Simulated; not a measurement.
Values for one crystal, relaxed and computed with plane-wave PAW PBE; other levels are named.

```yaml
volume_per_atom: 17.56 Å³
band_gap: 1.04 eV (indirect)
valence_band_maximum: on the Z–U line, 18 % of the way from Z (k = -0.089, 0.000, -0.500)
Formation energy from the elements (no fitted shifts): -1.34 eV/atom
hole_effective_mass: 0.49, 0.77, 12 mₑ (principal values)
conduction_band_minimum: at Γ
electron_effective_mass: 0.39, 0.61, 0.80 mₑ (principal values)
```

Q: Pick the material that matches.
A) Ga2O3, C2/m (Pearson symbol mS20)
B) SnS2, CdI2 type
C) ZnO, wurtzite
D) Sn3O4, Pbam (Sn on 4h, Sn on 2c, O on 4g, O on 4h)

A: D, Sn3O4, Pbam (Sn on 4h, Sn on 2c, O on 4g, O on 4h)

The start of the workflow was typed in or built on a structure type; neither database checked (COD, Materials Project) lists it. Whether it is the stable phase at ambient conditions was not checked. Symmetry was held in the PBE relaxation; whether a distortion lowers the energy is not shown. The volume moved by 42 % from the start of the relaxation. The references are the lowest solids computed at this level, not always the standard phases (solids in place of the gases). Scalar-relativistic: spin–orbit coupling is off unless named, which matters more the heavier the elements.

Potentials: the earlier of the program's two PAW sets.
